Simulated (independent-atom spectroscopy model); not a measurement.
X-ray reflectivity of LiF / Zr / TiO₂ / SiC

Simulated: specular X-ray reflectivity by Parratt recursion with Névot-Croce roughness and Henke factors; no beam divergence or background; θ is the grazing angle of incidence, not 2θ. Photon energy 8047.8 eV; layers from the top.

| layer | density (g/cm³) | thickness (nm) | roughness of its top (nm) |
| --- | --- | --- | --- |
| LiF | 2.61 | 33 | 0.56 |
| Zr | 6.32 | 2.84 | 0.87 |
| TiO₂ | 3.63 | 5.67 | 0.1 |
| SiC | 3.21 | substrate | 0.37 |

```csv
θ (°),log₁₀ R
0.07,0.00
0.09,0.00
0.11,0.00
0.13,0.00
0.15,0.00
0.17,0.00
0.19,-0.01
0.21,-0.01
0.23,-0.03
0.25,-0.33
0.27,-0.31
0.29,-0.53
0.31,-1.25
0.33,-1.40
0.35,-0.99
0.37,-1.00
0.39,-1.30
0.41,-1.99
0.43,-2.04
0.45,-1.60
0.47,-1.50
0.49,-1.65
0.51,-2.05
0.53,-2.70
0.55,-2.37
0.57,-2.02
0.59,-1.94
0.61,-2.08
0.63,-2.44
0.65,-2.99
0.67,-2.73
0.69,-2.37
0.71,-2.27
0.73,-2.38
0.75,-2.69
0.77,-3.18
0.79,-3.04
0.81,-2.70
0.83,-2.58
0.85,-2.67
```

The reflectivity stays below one half from 0.25° on. Away from its ends the grid shows 6 minima deeper than 0.02 in log₁₀ R, and log₁₀ R is -2.7 at 0.85°.
